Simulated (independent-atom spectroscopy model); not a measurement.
## X-ray reflectivity of Pd / SiO₂

Simulated: specular X-ray reflectivity by Parratt recursion with Névot-Croce roughness and Henke factors; no beam divergence or background; θ is the grazing angle of incidence, not 2θ. Photon energy 17479.3 eV; layers from the top.

```
layer  density (g/cm³)  thickness (nm)  roughness of its top (nm)
   Pd            11.75            3.09                        0.4
 SiO₂              2.2       substrate                       0.55
```

(θ (°), log₁₀ R): (0.100, -0.06), (0.150, -0.43), (0.200, -0.70), (0.250, -0.97), (0.300, -1.23), (0.350, -1.51), (0.400, -1.80), (0.450, -2.12), (0.500, -2.48), (0.550, -2.89), (0.600, -3.39), (0.650, -3.96), (0.700, -4.29), (0.750, -4.14), (0.800, -4.01), (0.850, -3.97), (0.900, -4.01), (0.950, -4.10), (1.000, -4.25), (1.050, -4.43), (1.100, -4.65), (1.150, -4.91), (1.200, -5.19), (1.250, -5.47), (1.300, -5.69), (1.350, -5.84), (1.400, -5.92), (1.450, -5.99), (1.500, -6.07), (1.550, -6.17), (1.600, -6.31), (1.650, -6.46), (1.700, -6.64), (1.750, -6.84), (1.800, -7.04), (1.850, -7.25), (1.900, -7.44), (1.950, -7.63), (2.000, -7.80), (2.050, -7.96)

The reflectivity stays below one half from 0.15° on. Away from its ends the grid shows 1 minimum deeper than 0.02 in log₁₀ R, and log₁₀ R is -8.0 at 2.05°.
